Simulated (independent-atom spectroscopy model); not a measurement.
Calculated for a thin film: kinematic factor at the mean atomic weight, Rutherford cross section in the laboratory frame with L'Ecuyer screening, area = atoms × cross section. Energy loss, isotope splitting and nuclear resonances are left out, resolution is ideal, and atoms about as light as the ion give no peak. Conditions: 2 MeV ⁴He ions, scattering angle 150°.

Task: Which composition gives this spectrum?

```csv
energy (keV),relative intensity
770,9.6
1711,87.6
1787,100.0
```

In this model the signal per atom, relative to the largest, is 0.0191 for the peak at 770, 0.584 for the peak at 1711, 1.00 for the peak at 1787.

A. Cs₂Mo₃O₁₀
B. CsMo₃O₉
C. Cs₂Mo₂O₅
D. Cs₂MoO₄

Result: A. Assignments: 770 O, 1711 Mo, 1787 Cs. Intensity over signal per atom gives O 9.6/0.0191 ≈ 500, Mo 87.6/0.584 ≈ 150, Cs 100.0/1.00 ≈ 100, in the ratio 10 : 3 : 2.
